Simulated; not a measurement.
Input file for the program:

Input:
```yaml
crystal:
  lattice:
    - [3.5448136027, 0.0, 0.0]
    - [0.0, 3.5448136027, 0.0]
    - [0.0, 0.0, 3.5448136027]
  atoms:
    - { symbol: Li, position: [0.0, 0.0, 0.0] }
    - { symbol: Pb, position: [0.5, 0.5, 0.5] }
kpoints:
  mp_grid: { grid: [12, 12, 12] }
  band_path:
    path:
      - [[0.0, 0.0, 0.0], [0.0, 0.5, 0.0], [0.5, 0.5, 0.0], [0.0, 0.0, 0.0], [0.5, 0.5, 0.5], [0.0, 0.5, 0.0]]  # Γ-X-M-Γ-R-X
      - [[0.5, 0.5, 0.5], [0.5, 0.5, 0.0]]  # R-M
    npoints: 18
hamiltonian:
  xc: r2scan
  pseudopotentials: { kind: paw }
scf:
  n_extra_bands: 8
  convergence: { dr2_threshold: 0.0000000001 }
  occupations: { method: gaussian, width: 0.1 }
checkpoint: { write: metal.run }
output:
  forces: true
  stress: true
  eigenvalues: true
  cutoff_correction: 700 eV
  dos:
    e_range: [-15.0, 12.0]
    de: 0.05
    nscf_kmesh: { grid: [18, 18, 18] }
    projected: { site_lists: { cell: [Li, Pb] } }
```

Output (shortened):

```
Pseudopotential: Li, paw, valence charge 3
Pseudopotential: Pb, paw, valence charge 14
Functional definition: r2SCAN
Crystal: 2 atoms, lattice volume = 44.543 Å³
Basis set: ecut = 500 eV, 1141 PW (Γ), exchange–correlation on 108×108×108 points (64 copies of the dense FFT grid, shifted against one another)
Bands: 17, of which v1, the nominal top of the filled ones, is band 9 counted from 1 (8 counted from 0)
Symmetry: 48 space group operations
Space group: Pm-3m (ITA 221), of the structure as read, at distance tolerance 3.5e-5 Å
k-points: 84 of 1728
SCF iter   1: F=—  HF=-12126.600726 eV  |F-HF|=—  |Δ(HF+E_count)|=         —  Δρ=6.14e-3  dr2=1.30e-2  dr2_τ=2.98e-3  ethr=1.77e-3  ⟨swp⟩=5.9  Hψ=8072  notcnv=0  defer=47
preconditioner: auto → none
SCF iter   2: F=—  HF=-12126.618696 eV  |F-HF|=—  |Δ(HF+E_count)|=   1.80e-2  Δρ=3.23e-3  dr2=4.98e-3  dr2_τ=7.56e-5  ethr=7.62e-5  ⟨swp⟩=2.0  Hψ=3304  notcnv=0  defer=224
SCF iter   3: F=—  HF=-12126.619050 eV  |F-HF|=—  |Δ(HF+E_count)|=   3.54e-4  Δρ=3.94e-4  dr2=6.85e-5  dr2_τ=1.10e-5  ethr=2.93e-5  ⟨swp⟩=2.1  Hψ=2121  notcnv=0  defer=224
SCF iter   4: F=—  HF=-12126.619104 eV  |F-HF|=—  |Δ(HF+E_count)|=   5.41e-5  Δρ=1.17e-4  dr2=8.94e-6  dr2_τ=2.15e-7  ethr=4.03e-7  ⟨swp⟩=2.8  Hψ=1916  notcnv=0  defer=224
SCF iter   5: F=—  HF=-12126.619116 eV  |F-HF|=—  |Δ(HF+E_count)|=   1.22e-5  Δρ=2.20e-5  dr2=3.03e-7  dr2_τ=8.93e-9  ethr=5.26e-8  ⟨swp⟩=2.1  Hψ=1463  notcnv=0  defer=224
SCF iter   6: F=—  HF=-12126.619118 eV  |F-HF|=—  |Δ(HF+E_count)|=   1.51e-6  Δρ=8.68e-6  dr2=3.32e-8  dr2_τ=4.86e-10  ethr=1.78e-9  ⟨swp⟩=2.7  Hψ=1928  notcnv=0  defer=224
SCF iter   7: F=—  HF=-12126.619118 eV  |F-HF|=—  |Δ(HF+E_count)|=   4.06e-8  Δρ=9.29e-7  dr2=2.64e-10  dr2_τ=8.39e-12  ethr=1.96e-10  ⟨swp⟩=2.1  Hψ=1798  notcnv=0  defer=224
SCF iter   8: F=-12126.619118 eV  HF=-12126.619118 eV  |F-HF|=3.64e-12  |Δ(HF+E_count)|=  2.56e-10  Δρ=7.73e-8  dr2=4.82e-12  dr2_τ=4.21e-13  ethr=1.00e-12  ⟨swp⟩=10.7  Hψ=6793  notcnv=0
SCF 1 converged in 8 iterations: F = -12126.619118 eV  dr2 = 4.82e-12
NSCF: frozen V_eff on 110 k-points
NSCF: frozen V_eff on 220 k-points
SCF converged after 8 iterations
Free energy (F): -12126.619118 eV
Harris-Foulkes:  -12126.619118 eV  (|F-HF|=3.64e-12)
Internal energy: -12126.615954 eV  (E = F + TS)
E sigma→0 (E₀):  -12126.617536 eV
Entropy (-TS):   -0.003164 eV (-1.582 meV/atom)
Estimated correction to a cutoff of 700 eV: -0.000476 eV
Fermi energy:    8.184082 eV
--- Per-component energies (eV) ---
  E_band       = -155.411295
  E_kinetic    = 311.556004
  E_local      = -1251.576930  (includes V_loc(G=0)·N_el)
  E_nonlocal   = 316.958059
  E_hartree    = 489.247670
  E_xc         = -217.954140
  E_vxc        = -159.847161  (∫ρ·V_xc dr)
  E_paw        = -10457.619483  (= ΣΔE_a)
  E_vpaw       = -362.950151  (= ΣTr[D̂ρ^β])
  E_aug_tail   = -0.000079  (compensation charges beyond the density's cutoff)
  E_vtau       = 11.953549  (kinetic-family band-sum trace: ∫τ·v_τ [+ j·A + Jᵃ·Aᵃ] dr)
  E_ewald      = -1318.192558
  E_core_change = 0.965502  (= ΣΔE_core)
  E_smearing   = -0.003164  (= −TS)
  E_closure    = 0.000000  (closes the sum)
  Σ components = -12126.619118   (vs F -12126.619118, Δ=0.00e0)
  [band-id]    e_kinetic+e_local+e_nonlocal+2·e_hartree+e_vxc+e_vpaw+e_augmentation_tail+e_vtau = -155.411368   (vs E_band -155.411295, Δ=-7.25e-5)
--- Forces (eV/Å), atoms counted from 1 ---
  atom   1  Li     0.00000000     0.00000000     0.00000000
  atom   2  Pb     0.00000000     0.00000000     0.00000000
  max |Σ_I F_I| component: 0.0 eV/Å
--- Stress (GPa, compression-positive) ---
       -0.000568       0.000000       0.000000
        0.000000      -0.000568       0.000000
        0.000000       0.000000      -0.000568
  P = ⅓ Tr σ = -0.0006 GPa (-0.006 kbar)
--- Band table (eV; the first three rows and the last of 84) ---
  k-point 0: bands = ["-40.2622", "-9.3989", "-9.3989", "-9.1374", "-9.1374", "-9.1374", "-2.9119", "10.5728", "10.5728", "10.5728", "14.2912", "14.9110", "14.9110", "21.9616", "21.9616", "21.9616", "24.1104"]
  k-point 1: bands = ["-40.2621", "-9.3978", "-9.3832", "-9.1431", "-9.1431", "-9.1369", "-2.8379", "9.7210", "10.6724", "10.6724", "14.4301", "14.9755", "15.7769", "21.5004", "21.5004", "21.6365", "23.3213"]
  k-point 2: bands = ["-40.2619", "-9.3949", "-9.3404", "-9.1585", "-9.1585", "-9.1356", "-2.6196", "8.1610", "10.9652", "10.9652", "14.5042", "15.1692", "17.7001", "20.3225", "20.3225", "20.9392", "21.9697"]
  k-point 83: bands = ["-40.2588", "-9.3211", "-9.3211", "-9.3211", "-8.9986", "-8.9986", "2.2618", "7.3990", "7.3990", "7.3990", "10.9891", "10.9891", "10.9891", "15.0954", "29.7842", "29.7842", "29.7842"]
```

Cost: roughly 9 core-seconds on shared cores.

The first step of the workflow began from a Materials Project structure, measured or hypothetical; the Crystallography Open Database files this formula in space group No. 221, but the cells were not matched. Its standing as an ambient phase is unchecked. The cell was relaxed with r²SCAN under the symmetry of its start; its stability against distortions is not shown here. Scalar-relativistic: spin–orbit coupling is off unless named, which matters more the heavier the elements.

Potentials: the later of the program's two PAW sets.

The program is a plane-wave DFT code.
